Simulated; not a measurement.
## YSi₃ and its competing phases

Theory: DFT PBE, scalar-relativistic, plane waves, PAW. All cells share a 420 eV cutoff and Γ-centred k meshes spaced at most about 0.3 Å⁻¹ (about 0.25 or finer for metals, 2π included). No spin polarisation.

The zero of energy is the elements' standard structures at the same level; no fitted shifts are applied.

Temperature and zero-point effects are left out.

The competitors are the elements and 3 reference phases of this chemical system (from databases or known types: Y5Si3, YSi, YSi2), relaxed at the same level; other known phases may be missing.

The candidate was reached from: 6-connected net of one element, guests in its cages.

```xyz
4
Lattice="3.1399 0.0000 0.0000 0.0000 4.4856 0.0000 0.0000 0.0000 5.1044" Properties=species:S:1:pos:R:3 pbc="T T T"
Y     1.5700    2.2428    2.5522
Si    0.0000    0.0000    1.2657
Si    0.0000    0.0000    3.8387
Si    0.0000    2.2428    0.0000
```

Question: Is it stable, and against what?

Answer: Not stable. Its formation energy is -0.177 eV/atom. The lowest competing mixture at this composition is this:

| phase | space group | source | share of atoms | ΔE_f (eV/atom) |
| --- | --- | --- | --- | --- |
| Si | - | element | 0.5000 | -0.0007 |
| YSi | Cmcm (No. 63) | Materials Project | 0.5000 | -0.861 |

The lowest database cell of Si (-0.0007) lies slightly below the reference, hence the non-zero entry.

The mixture lies at -0.431 eV/atom, and the candidate lies 0.25 eV/atom above it. The candidate matches no cell in the subsets of the Crystallography Open Database and the Materials Project at hand. A phase this far over the hull is unlikely to be made. It holds Si–Si nets (shortest 2.53 Å).
